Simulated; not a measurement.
AlSi3C3N:
```yaml
crystal:
  lattice:
    - [3.10676, 0.00000, 0.00000]
    - [-1.55338, 2.69053, 0.00000]
    - [0.00000, 0.00000, 10.06872]
  atoms:
    - { symbol: Al, position: [0.33333, 0.66667, 0.98759] }
    - { symbol: N, position: [0.33333, 0.66667, 0.19729] }
    - { symbol: Si, position: [0.66667, 0.33333, 0.25287] }
    - { symbol: C, position: [0.66667, 0.33333, 0.43544] }
    - { symbol: Si, position: [0.33333, 0.66667, 0.50334] }
    - { symbol: C, position: [0.33333, 0.66667, 0.68688] }
    - { symbol: Si, position: [0.66667, 0.33333, 0.75521] }
    - { symbol: C, position: [0.66667, 0.33333, 0.93586] }
```

Relaxed with PBEsol. Special points in fractions of this cell's reciprocal vectors: Γ (0.000, 0.000, 0.000); M (0.500, 0.000, 0.000); K (0.333, 0.333, 0.000); A (0.000, 0.000, 0.500); L (0.500, 0.000, 0.500); H (0.333, 0.333, 0.500).

Q: List the band energies nearest the Fermi level at these points for plane-wave PAW PBEsol.

A: In eV from the Fermi level; about four levels below and three above (degenerate sets whole), none deeper than 8.9 eV; points with the same levels are listed once.

```
k                          below           above
-  -----------------------------  --------------
Γ  -2.50 -2.50 -1.80 -1.42 -1.42  0.01 0.14 0.14
M        -3.13 -3.02 -0.92 -0.13  1.60 2.67 3.40
K        -5.30 -3.79 -2.59 -2.58  0.86 3.77 3.83
A        -2.50 -2.50 -1.42 -1.42  0.14 0.14 0.27
L        -2.99 -2.95 -0.95 -0.26  1.55 2.34 3.02
H        -4.50 -3.95 -3.09 -2.97  1.42 2.96 4.22
```

Space group P3m1. The start of the workflow was typed in or built on a structure type; neither database checked (COD, Materials Project) lists it. Whether it is the stable phase at ambient conditions was not checked. Symmetry was held in the PBEsol relaxation; whether a distortion lowers the energy is not shown.

Potentials: the earlier of the program's two PAW sets. The files were generated under PBE; for other functionals the program regenerates the frozen cores, and for LDA and PBEsol the local potential too.
